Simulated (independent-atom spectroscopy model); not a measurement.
Simulated ion backscattering from a thin film (Rutherford cross sections with L'Ecuyer screening, mean atomic weights, no energy loss or resonances); ideal resolution, and atoms about as light as the ion give no peak. Conditions: 2 MeV ⁴He ions, scattering angle 120°.

Question: Which composition gives this spectrum?

| energy (keV) | relative intensity |
| --- | --- |
| 1848 | 98.2 |
| 1881 | 100.0 |

In this model the signal per atom, relative to the largest, is 0.655 for the peak at 1848, 1.00 for the peak at 1881.

A. Eu₅Pt₂
B. Eu₂Pt₃
C. EuPt₂
D. Eu₃Pt₂

Answer: D. Assignments: 1848 Eu, 1881 Pt. Intensity over signal per atom gives Eu 98.2/0.655 ≈ 150, Pt 100.0/1.00 ≈ 100, in the ratio 3 : 2.
